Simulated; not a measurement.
Input file:

```yaml
crystal:
  lattice:
    - [4.0719878504, 0.1586514528, 0.1586514528]
    - [0.1586514528, 4.0719878504, -0.1586514528]
    - [0.1586514528, -0.1586514528, 4.0719878504]
  atoms:
    - { symbol: Mg, position: [0.0141187902, -0.0141187902, -0.0141187902] }
    - { symbol: Zn, position: [0.4904802497, 0.5038128352, 0.0007862047] }
    - { symbol: Zn, position: [0.4961871648, 0.0007862047, 0.5095197503] }
    - { symbol: Zn, position: [-0.0007862047, 0.5095197503, 0.5038128352] }
basis:
  ecutwfc: 420
kpoints:
  mp_grid: { grid: [9, 9, 9] }
hamiltonian:
  xc: pbe
scf:
  occupations: { method: gaussian, width: 0.1 }
output:
  forces: true
  stress: true
  eigenvalues: true
```

Launched with
```bash
dft run input.yaml --threads 1 --pin off --max-ram 1331MiB --backend cpu --events-out ev --progress --plain --runs-dir out
```

All numbers below come from an electronic-structure code, DFT PBE, scalar-relativistic, plane waves, PAW.

From the run's log, abridged (final results; tables in files aren't shown):

```
SCF 1 converged in 7 iterations: F = -11880.916524 eV  dr2 = 1.29e-8
SCF converged after 7 iterations
Free energy (F): -11880.916524 eV
Harris-Foulkes:  -11880.916524 eV  (|F-HF|=2.76e-9)
Internal energy: -11880.906159 eV  (E = F + TS)
E sigma→0 (E₀):  -11880.911341 eV
Entropy (-TS):   -0.010365 eV (-2.591 meV/atom)
Fermi energy:    9.335859 eV
--- Per-component energies (eV) ---
  E_band       = -228.297410
  E_kinetic    = 468.133206
  E_local      = -6318.035605  (includes V_loc(G=0)·N_el)
  E_nonlocal   = 1925.592452
  E_hartree    = 2545.644145
  E_xc         = -441.884261
  E_vxc        = -194.783930  (∫ρ·V_xc dr)
  E_paw        = -5765.164480  (= ΣΔE_a)
  E_vpaw       = -1200.491522  (= ΣTr[D̂ρ^β])
  E_aug_tail   = -0.001079  (compensation charges beyond the density's cutoff)
  E_ewald      = -4295.190536
  E_smearing   = -0.010365  (= −TS)
--- Forces (eV/Å), atoms counted from 1 ---
  atom   1  Mg    -0.48725236     0.48725236     0.48725236
  atom   2  Zn     0.28841607    -0.23443214     0.03559719
  atom   3  Zn     0.23443214     0.03559719    -0.28841607
  atom   4  Zn    -0.03559719    -0.28841607    -0.23443214
--- Stress (GPa, compression-positive) ---
        0.145735      -2.145759      -2.145759
       -2.145759       0.145735       2.145759
       -2.145759       2.145759       0.145735
  P = ⅓ Tr σ = 0.1457 GPa (1.457 kbar)
--- Band table (eV; the first three rows and the last of 125) ---
  k-point 0: bands = ["-66.6510", "-33.4072", "-33.4072", "-33.4015", "-0.0043", "1.4132", "1.5396", "1.5396", "1.6147", "1.6485", "1.6485", "2.0432", "2.0432", "2.2168", "2.3332", "2.3332", "2.3896", "2.5109", "2.5109", "2.5850", "8.7026", "8.7026", "8.7829", "10.0848", "10.0848", "12.5606", "15.6331", "16.2018"]
  k-point 1: bands = ["-66.6510", "-33.4073", "-33.4072", "-33.4015", "0.1103", "1.4363", "1.5509", "1.5595", "1.6278", "1.6543", "1.6730", "2.0375", "2.0420", "2.2075", "2.3163", "2.3332", "2.3762", "2.4763", "2.4935", "2.5626", "7.4972", "8.8269", "8.8939", "10.1869", "11.0814", "13.0916", "14.9571", "15.4313"]
  k-point 2: bands = ["-66.6510", "-33.4075", "-33.4072", "-33.4016", "0.4472", "1.4999", "1.5801", "1.6148", "1.6690", "1.6750", "1.7408", "2.0264", "2.0350", "2.1787", "2.2712", "2.3245", "2.3405", "2.3879", "2.4157", "2.5386", "5.8864", "9.1756", "9.2814", "10.5022", "11.8834", "13.7056", "14.1155", "14.8325"]
  k-point 124: bands = ["-66.6510", "-33.4080", "-33.4080", "-33.4021", "1.4436", "1.5208", "1.5221", "1.6377", "1.7748", "1.9314", "1.9344", "2.0990", "2.1035", "2.2019", "2.2050", "2.2323", "2.3676", "2.4564", "2.4622", "6.2158", "6.2723", "6.3021", "6.8692", "7.4042", "7.4981", "8.8736", "11.2443", "21.5253"]
```

Self-consistency was reached.

Cost: the PBE single point behind this (4 atoms in its input) took 23 s on one thread (processor not recorded). The program was a development build.
